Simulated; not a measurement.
# NaFeO2-type RbCmO2

The computed numbers are results of PBEsol, scalar-relativistic (collinear spin) in a plane-wave PAW code at 420 eV, 8×8×8 k-mesh, Gaussian smearing of 0.05 eV. The datasets are the program's generated set soft_2.

```cif
data_structure
_symmetry_space_group_name_H-M 'R-3m:H'
_symmetry_Int_Tables_number 166
_cell_length_a 3.5729
_cell_length_b 3.5729
_cell_length_c 19.4284
_cell_angle_alpha 90.000
_cell_angle_beta 90.000
_cell_angle_gamma 120.000
_cell_volume 214.79
loop_
_atom_site_label
_atom_site_type_symbol
_atom_site_symmetry_multiplicity
_atom_site_Wyckoff_symbol
_atom_site_fract_x
_atom_site_fract_y
_atom_site_fract_z
_atom_site_occupancy
Rb1 Rb 3 b 0.66667 0.33333 0.83333 1
Cm1 Cm 3 a 0.00000 0.00000 0.00000 1
O1 O 6 c 0.33333 0.66667 0.93941 1
```

This is a trial structure made by placing the elements on a prototype's sites, so it needn't be the stable form.

Magnetic state: ferromagnetic, site spin moments Cm 6.30 μB.

**Question.** Which orbitals make up the states within about 0.6 eV of each band edge?

**Answer.** Valence edge: Cm 5f 65 %, O 2p 32 %. Conduction edge: Cm 5f 72 %, Cm 6d 16 %. Shares are among the projected shells; the gap is 1.28 eV.

Density of states (tetrahedra, averaged over 0.3 eV; states/eV per cell of 4 atoms; energy in eV from the Fermi level; projections on Löwdin-orthogonalised atomic orbitals, summed over sites):

```
    E  total  O 2p  Cm 5f up  Cm 5f down  Cm 6d up  Cm 6d down
-5.80    0.0   0.0       0.0         0.0       0.0         0.0
-5.50    0.3   0.2       0.0         0.0       0.1         0.0
-5.20    1.9   1.3       0.1         0.0       0.3         0.1
-4.90    2.8   1.9       0.1         0.0       0.2         0.2
-4.60    3.4   2.5       0.1         0.0       0.3         0.2
-4.30    5.3   3.9       0.2         0.0       0.5         0.3
-4.00    8.3   6.0       1.0         0.0       0.4         0.5
-3.70    6.9   4.8       1.3         0.1       0.2         0.2
-3.40    5.0   3.8       0.3         0.2       0.1         0.3
-3.10    5.2   4.4       0.0         0.4       0.0         0.1
-2.80    0.8   0.7       0.0         0.0       0.0         0.0
-2.50    0.2   0.0       0.2         0.0       0.0         0.0
-2.20    9.3   0.1       9.0         0.0       0.1         0.0
-1.90    6.1   0.4       5.5         0.0       0.1         0.0
-1.60    1.4   0.2       1.1         0.0       0.1         0.0
-1.30    2.9   0.8       1.9         0.0       0.1         0.0
-1.00    3.0   1.0       1.9         0.0       0.0         0.0
-0.70    0.4   0.2       0.2         0.0       0.0         0.0
-0.40    0.0   0.0       0.0         0.0       0.0         0.0
-0.10    0.0   0.0       0.0         0.0       0.0         0.0
 0.20    0.0   0.0       0.0         0.0       0.0         0.0
 0.50    0.0   0.0       0.0         0.0       0.0         0.0
 0.80    0.1   0.0       0.0         0.0       0.0         0.0
 1.10    1.6   0.0       0.0         1.1       0.1         0.1
 1.40    5.5   0.1       0.0         4.4       0.2         0.4
 1.70   10.3   0.2       0.0         8.9       0.3         0.3
 2.00    5.1   0.2       0.0         3.4       0.5         0.2
 2.30    4.1   0.3       0.0         2.8       0.4         0.1
 2.60    2.0   0.2       0.0         0.7       0.3         0.2
 2.90    2.0   0.2       0.0         0.3       0.3         0.3
 3.20    2.5   0.4       0.0         0.1       0.8         0.3
 3.50    2.2   0.3       0.0         0.1       0.8         0.2
 3.80    2.0   0.2       0.0         0.1       0.5         0.3
 4.10    2.8   0.4       0.0         0.1       0.5         0.7
```

Formal charges Rb⁺, Cm³⁺, O²⁻ leave Cm³⁺ with an open 5f⁷ shell. A part-filled shell gives a gap only if something splits it: here on each such atom exchange fills one spin channel and leaves the other empty, so the half-filled shell acts almost as a closed one, and the gap is 1.28 eV.

Without a U the empty f levels lie too low, so this edge is partly the functional's doing; with a U it could pass to the Cm d band and the gap widen.

Hund's first rule gives Cm³⁺ with 7 f electrons 7 unpaired spins, a spin moment of 7 μB; the run has 6.30 μB on Cm (atomic spheres) and 7.19 f electrons on orthogonalised orbitals. The moment is close to the ion's, so in this run the shell is localised and nearly fully polarised.

Semilocal functionals without a U place occupied f levels too high and empty ones too low, so gaps that touch them come out too small. These numbers lack spin–orbit coupling. The run wasn't fully tested for a lower electronic state. Site moments are of spin, integrated over atomic spheres. No antiparallel order was tried.

Run time: a run of the calculation behind this (4 atoms in its input, 3 SCF iterations) took 33 s of wall time on 4 threads of Arm Neoverse N1. Command: `dft run input.yaml --threads 4 --pin off --max-ram 4096MiB --backend cpu --events-out ev --progress --plain --runs-dir out`. The host was shared, and the program was a development build.
